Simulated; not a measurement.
TaN in space group I4_1md (No. 109; Ta on 4a, N on 4a) at seven volumes, PBE (plane waves, PAW), shape and atoms relaxed at each. One row is withheld.

| V (Å³/atom) | P (GPa) | gap on the k-mesh (eV) |
|---|---|---|
| 9.943 | 38.89 | 0.68 |
| 10.271 | 23.78 | 0.65 |
| 10.598 | ? | ? |
| 10.926 | 0.01 | 0.60 |
| 11.254 | -9.29 | 0.58 |
| 11.582 | -17.18 | 0.55 |
| 11.910 | -23.88 | 0.52 |

Problem. Fit the shown pressures and predict the withheld one.

Solution. P = (3/2)B₀(x^(7/2) − x^(5/2))[1 + (3/4)(B′ − 4)(x − 1)] with x = (V₀/V)^(2/3). Least squares on the six rows gives V₀ = 10.926 Å³/atom, B₀ = 335 GPa, B′ = 4.40. At V = 10.598, x = 1.0205 and P = 10.92 GPa. The run itself gave 10.94 GPa.

Problem. Do the same for the gap.

Solution. A parabola in y = ln(V/V₀) gives E_g = 0.60 + (-0.9)y + (-1)y² eV; at y = -0.0305 that is 0.63 eV. The run gave 0.63 eV.

A made-up cell: these elements were put on the sites of a structure type; neither database checked (COD, Materials Project) lists it. It is not the phase usual at ambient conditions, which is hexagonal. The PBE relaxation kept the symmetry of its start; its stability against distortions is not shown here. No spin polarisation was allowed. Scalar-relativistic: spin–orbit coupling is off unless named, which matters more the heavier the elements.

Potentials: the later of the program's two PAW sets.
